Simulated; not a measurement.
ScTaPb2O6 in space group Fm-3m (No. 225; Sc on 4a, Ta on 4b, Pb on 8c, O on 24e) at seven volumes, DFT-r²SCAN with PAW potentials, atoms relaxed at each in a fixed cubic cell. One row is withheld.

```
V (Å³/atom)  P (GPa)  gap on the k-mesh (eV)
-----------  -------  ----------------------
12.232         20.11                    3.09
12.636         12.27                    3.09
13.039          5.63                    3.08
13.442          0.01                    3.07
13.846             ?                       ?
14.249         -8.81                    2.96
14.652        -12.23                    2.86
```

### Question
Fit the shown pressures and predict the withheld one.

### Answer
P = (3/2)B₀(x^(7/2) − x^(5/2))[1 + (3/4)(B′ − 4)(x − 1)] with x = (V₀/V)^(2/3). Least squares on the six rows gives V₀ = 13.443 Å³/atom, B₀ = 172 GPa, B′ = 4.49. At V = 13.846, x = 0.9805 and P = -4.75 GPa. The run itself gave -4.77 GPa.

### Question
Do the same for the gap.

### Answer
A parabola in y = ln(V/V₀) gives E_g = 3.06 + (-1.3)y + (-11)y² eV; at y = 0.0295 that is 3.01 eV. The run gave 3.05 eV.

The first step of the workflow began from a Materials Project structure, measured or hypothetical; the Crystallography Open Database copy checked does not list it. Whether it is the stable phase at ambient conditions was not checked. The r²SCAN relaxation kept the symmetry of its start; its stability against distortions is not shown here. No spin polarisation was allowed. Scalar-relativistic: spin–orbit coupling is off unless named, which matters more the heavier the elements.

Potentials: the later of the program's two PAW sets.
